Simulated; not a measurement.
Values for one crystal, relaxed and computed with DFT-PBE with PAW potentials; other levels are named.

- Volume per atom: 23.02 Å³
- Band gap: 1.80 eV (indirect)
- Conduction-band minimum: at M
- Formation energy from the elements (no fitted shifts): -1.08 eV/atom
- Valence-band maximum: off the standard path, at k = (-0.078, -0.010, 0.000)
- Smallest direct gap on the standard path: 1.91 eV
- Pressure derivative B′: 13.3

Q: Pick the material that matches.
(A) CsPbCl3, cubic perovskite
(B) PbO, P4/nmm (Pb on 2c, O on 2a)
(C) KTaO3, cubic perovskite
(D) SrO, rock salt

A: B, PbO, P4/nmm (Pb on 2c, O on 2a)

The PBE relaxation kept the symmetry of its start. The volume lies over 15 % above that of the usual cell of this phase: another minimum, or an error of the functional. A crystal of weakly bound layers computed without a dispersion correction: the cell and the soft elastic constants depend strongly on that. The references are the lowest solids computed at this level, not always the standard phases (solids in place of the gases). Scalar-relativistic: spin–orbit coupling is off unless named, which matters more the heavier the elements.

Potentials: the later of the program's two PAW sets.
